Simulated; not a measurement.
# RbAcTe₂ (NaFeO2-type structure)

Computed with an electronic-structure code (plane waves, PAW, 600 eV cutoff): PBEsol, scalar-relativistic, no spin polarisation, 6×6×6 k-mesh, Gaussian smearing of 0.05 eV; PAW files: the program's generated set soft_2.

```
Rb Ac Te
1.0
     2.40198    1.38678    8.41244
    -2.40198    1.38678    8.41244
     0.00000   -2.77356    8.41244
Rb Ac Te
1 1 2
Direct
  0.50000 0.50000 0.50000
  0.00000 0.00000 0.00000
  0.26162 0.26162 0.26162
  0.73838 0.73838 0.73838
```

This is a trial structure made by placing the elements on a prototype's sites, so it needn't be the stable form.

The run above is the reference. The same cell was run again with other input settings; several of them aren't fit for production, so the rows show the settings' effect and aren't properties of the material.

| keys changed | outcome | ΔE (meV/atom) | P (GPa) | gap on the mesh (eV) | cell moment (μB) | largest force component (eV/Å) | SCF iterations | rough core-seconds | new warnings |
| --- | --- | --- | --- | --- | --- | --- | --- | --- | --- |
| none (reference) | converged | 0.0 | 0.0 | 1.76 | – | 0.008 | – | – | – |
| scf.mixing.preconditioner: "kerker_dos" | converged | 0.0 | 0.0 | 1.76 | – | 0.008 | 8 | 40 | – |
| scf.mixing.preconditioner: "kerker" | converged | 0.0 | 0.0 | 1.76 | – | 0.008 | 11 | 60 | – |

ΔE is the energy with the smearing extrapolated to zero. It is left out where the change alters the Hamiltonian or the spin treatment. The varied runs start from atomic densities (corrected by the program's trained start where that serves), with the default search for lower states unless a row changes it.

**Question.** What happens with these changes: basis.xc_grid: 4; hamiltonian.dispersion: "d3bjatm"?

**Answer.** outcome converged, P (GPa) -1.9, gap on the mesh (eV) 1.76, largest force component (eV/Å) 0.001, SCF iterations 9, rough core-seconds 40.

**Question.** What happens with these changes: hamiltonian.hubbard: {"sites": [{"species": "Ac", "l": "f", "u_eff": 5.0}], "double_counting": "amf"}; scf.convergence.dr2_threshold: 1e-06?

**Answer.** outcome converged, P (GPa) 0.0, gap on the mesh (eV) 1.77, largest force component (eV/Å) 0.013, SCF iterations 8, rough core-seconds 70, new warnings force scf threshold loose; stress scf threshold loose.

Changing scf.mixing.preconditioner only steers the path to self-consistency, so the energy stays within 0.5 meV/atom.

The pair part of a dispersion correction pulls inward (a three-body part mostly pushes out), and in metals and ionic crystals with large ions it often overbinds.

1 further run (cut off, refused for memory, with changed atoms or starts, or in doubt) is left out.

Of the reference: Semilocal functionals underestimate band gaps, commonly by a third or more. Spin–orbit coupling, which matters for such heavy elements, is left out.

Hardware used for the timed runs behind this: 4 threads of Arm Neoverse N1. The hosts were shared, and the program was a development build.
